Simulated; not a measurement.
Input:

Input:
```yaml
crystal:
  lattice:
    - [0.0, 2.0071652964, 2.0071652964]
    - [2.0071652964, 0.0, 2.0071652964]
    - [2.0071652964, 2.0071652964, 0.0]
  atoms:
    - { symbol: Al, position: [0.0, 0.0, 0.0] }
kpoints:
  mp_grid: { grid: [17, 17, 17] }
  band_path:
    path:
      - [[0.0, 0.0, 0.0], [0.5, 0.0, 0.5], [0.625, 0.25, 0.625]]  # Γ-X-U
      - [[0.375, 0.375, 0.75], [0.0, 0.0, 0.0], [0.5, 0.5, 0.5], [0.5, 0.25, 0.75], [0.5, 0.0, 0.5]]  # K-Γ-L-W-X
    npoints: 18
basis: { xc_grid: 2 }
hamiltonian:
  xc: pbesol
  pseudopotentials: { kind: paw }
scf:
  n_extra_bands: 8
  convergence: { dr2_threshold: 0.0000000001 }
  occupations: { method: gaussian, width: 0.1 }
checkpoint: { write: metal.run }
output:
  forces: true
  stress: true
  eigenvalues: true
  cutoff_correction: 700 eV
  dos:
    e_range: [-15.0, 12.0]
    de: 0.05
    nscf_kmesh: { grid: [27, 27, 27] }
    projected: { site_lists: { cell: [Al] } }
```

Output (shortened):

```
Pseudopotential: Al, paw, valence charge 3
Functional definition: PBEsol
Crystal: 1 atoms, lattice volume = 16.173 Å³
Basis set: ecut = 420 eV, 331 PW (Γ), exchange–correlation on 40×40×40 points (8 copies of the dense FFT grid, shifted against one another)
Bands: 10, of which v1, the nominal top of the filled ones, is band 2 counted from 1 (1 counted from 0)
Symmetry: 48 space group operations
Space group: Fm-3m (ITA 225), of the structure as read, at distance tolerance 2.5e-5 Å
k-points: 165 of 4913
SCF iter   1: F=—  HF=-524.551513 eV  |F-HF|=—  |Δ(HF+E_count)|=         —  Δρ=6.78e-4  dr2=3.00e-5  ethr=1.77e-3  ⟨swp⟩=4.6  Hψ=11285  notcnv=0  defer=22
preconditioner: auto → none
SCF iter   2: F=—  HF=-524.551528 eV  |F-HF|=—  |Δ(HF+E_count)|=   1.50e-5  Δρ=3.31e-4  dr2=6.15e-6  ethr=1.00e-6  ⟨swp⟩=1.9  Hψ=3143  notcnv=0  defer=53
SCF iter   3: F=—  HF=-524.551535 eV  |F-HF|=—  |Δ(HF+E_count)|=   6.47e-6  Δρ=1.99e-5  dr2=4.87e-8  ethr=2.05e-7  ⟨swp⟩=1.0  Hψ=1161  notcnv=0  defer=53
SCF iter   4: F=—  HF=-524.551535 eV  |F-HF|=—  |Δ(HF+E_count)|=   1.60e-8  Δρ=4.59e-6  dr2=3.82e-9  ethr=1.62e-9  ⟨swp⟩=1.0  Hψ=1161  notcnv=0  defer=53
iter 5 did not close the SCF: its close was put off for the readings that it lacked (scf_convergence_deferred on its scf_iter line)
SCF iter   5: F=-524.551535 eV  HF=-524.551535 eV  |F-HF|=3.41e-12  |Δ(HF+E_count)|=   1.51e-9  Δρ=2.07e-7  dr2=7.60e-12  ethr=1.27e-10  ⟨swp⟩=1.0  Hψ=1166  notcnv=0  defer=53
SCF iter   6: F=-524.551535 eV  HF=-524.551535 eV  |F-HF|=1.02e-12  |Δ(HF+E_count)|=  1.93e-12  Δρ=1.14e-7  dr2=2.46e-12  ethr=1.00e-12  ⟨swp⟩=5.3  Hψ=6874  notcnv=0
SCF 1 converged in 6 iterations: F = -524.551535 eV  dr2 = 2.46e-12
NSCF: frozen V_eff on 110 k-points
NSCF: frozen V_eff on 560 k-points
SCF converged after 6 iterations
Free energy (F): -524.551535 eV
Harris-Foulkes:  -524.551535 eV  (|F-HF|=1.02e-12)
Internal energy: -524.548995 eV  (E = F + TS)
E sigma→0 (E₀):  -524.550265 eV
Entropy (-TS):   -0.002539 eV (-2.539 meV/atom)
Estimated correction to a cutoff of 700 eV: -0.000447 eV
Fermi energy:    8.098250 eV
--- Per-component energies (eV) ---
  E_band       = 10.855778
  E_kinetic    = 23.133109
  E_local      = 10.073345  (includes V_loc(G=0)·N_el)
  E_nonlocal   = 10.392950
  E_hartree    = 0.108061
  E_xc         = -39.528160
  E_vxc        = -29.319326  (∫ρ·V_xc dr)
  E_paw        = -454.739645  (= ΣΔE_a)
  E_vpaw       = -3.640421  (= ΣTr[D̂ρ^β])
  E_aug_tail   = -0.000003  (compensation charges beyond the density's cutoff)
  E_ewald      = -74.007793
  E_core_change = 0.019139  (= ΣΔE_core)
  E_smearing   = -0.002539  (= −TS)
  E_closure    = 0.000000  (closes the sum)
  Σ components = -524.551535   (vs F -524.551535, Δ=0.00e0)
  [band-id]    e_kinetic+e_local+e_nonlocal+2·e_hartree+e_vxc+e_vpaw+e_augmentation_tail = 10.855777   (vs E_band 10.855778, Δ=-7.09e-7)
--- Forces (eV/Å), atoms counted from 1 ---
  atom   1  Al     0.00000000     0.00000000     0.00000000
  max |Σ_I F_I| component: 0.0 eV/Å
--- Stress (GPa, compression-positive) ---
        0.001710       0.000000       0.000000
        0.000000       0.001710       0.000000
        0.000000       0.000000       0.001710
  P = ⅓ Tr σ = 0.0017 GPa (0.017 kbar)
--- Band table (eV; the first three rows and the last of 165) ---
  k-point 0: bands = ["-3.1666", "20.7166", "20.7166", "20.7166", "22.4328", "22.4328", "22.4328", "24.7731", "27.4644", "27.4644"]
  k-point 1: bands = ["-3.0714", "19.1286", "20.4126", "20.4126", "22.8837", "22.8837", "22.9855", "25.7390", "26.9543", "26.9543"]
  k-point 2: bands = ["-2.7861", "16.7695", "19.9016", "19.9016", "23.0117", "23.7960", "23.7960", "25.9061", "25.9061", "27.8873"]
  k-point 164: bands = ["6.4816", "7.5100", "8.5717", "9.5547", "23.3201", "24.1137", "24.8512", "27.0786", "34.8170", "39.5223"]
```

Cost: very roughly 5 core-seconds on shared cores.

The PBEsol relaxation kept the symmetry of its start.

Potentials: the later of the program's two PAW sets.

The program is a plane-wave DFT code.
